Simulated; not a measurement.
In r²SCAN in a plane-wave PAW code, AlN in the rock salt structure (Fm-3m) relaxes to a = 4.037 Å. Al has 6 nearest neighbours from 2.02 Å (octahedral); N has 6 nearest neighbours from 2.02 Å (octahedral). Against the elements it lies at -1.46 eV/atom, with no fitted shifts.

The Kohn–Sham gap is 5.52 eV (indirect). The valence maximum lies at Γ and the conduction minimum at X (3 equivalent valleys). The screened hybrid HSE06 puts the gap at 6.09 eV. The electron mass is 0.34, 0.34, 0.57 mₑ (principal values).

An equation-of-state fit gives a bulk modulus of 2760 kbar. The relaxed-ion elastic constants in GPa are C11 = 469, C12 = 180, C44 = 339. The elastic constants imply a Debye temperature near 1240 K. Bader charges are Al +2.54, N -2.54 e.

This is a known high-pressure phase of the composition, computed here at zero pressure and temperature. The r²SCAN relaxation kept the symmetry of its start; its stability against distortions is not shown here. The volume moved by -17 % from the start of the relaxation. The references are the lowest solids computed at this level, not always the standard phases (solids in place of the gases).

Potentials: the earlier of the program's two PAW sets. The files were generated under PBE; for other functionals the program regenerates the frozen cores, and for LDA and PBEsol the local potential too.
